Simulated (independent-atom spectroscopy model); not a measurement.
**X-ray reflectivity of PbS / SrTiO₃**

Simulated: specular X-ray reflectivity by Parratt recursion with Névot-Croce roughness and Henke factors; no beam divergence or background; θ is the grazing angle of incidence, not 2θ. Photon energy 10000 eV; layers from the top.

```csv
layer,density (g/cm³),thickness (nm),roughness of its top (nm)
PbS,6.48,50.2,0.84
SrTiO₃,5.12,substrate,0.72
```

```tsv
θ (°)	log₁₀ R
0.07	-0.02
0.09	-0.02
0.11	-0.03
0.13	-0.04
0.15	-0.04
0.17	-0.05
0.19	-0.07
0.21	-0.09
0.23	-0.12
0.25	-0.19
0.27	-0.49
0.29	-0.81
0.31	-1.07
0.33	-1.28
0.35	-1.47
0.37	-1.57
0.39	-1.80
0.41	-1.85
0.43	-2.00
0.45	-2.17
0.47	-2.18
0.49	-2.34
0.51	-2.48
0.53	-2.48
0.55	-2.63
0.57	-2.78
0.59	-2.76
0.61	-2.88
0.63	-3.05
0.65	-3.04
0.67	-3.11
0.69	-3.30
0.71	-3.31
0.73	-3.33
0.75	-3.52
0.77	-3.59
0.79	-3.56
0.81	-3.71
0.83	-3.85
0.85	-3.81
0.87	-3.89
0.89	-4.09
0.91	-4.08
0.93	-4.08
0.95	-4.27
0.97	-4.36
0.99	-4.31
1.01	-4.43
1.03	-4.62
1.05	-4.57
```

The reflectivity stays below one half from 0.27° on. Away from its ends the grid shows 4 minima deeper than 0.02 in log₁₀ R, and log₁₀ R is -4.6 at 1.05°. Above the critical angle this step would barely resolve the fastest fringes.
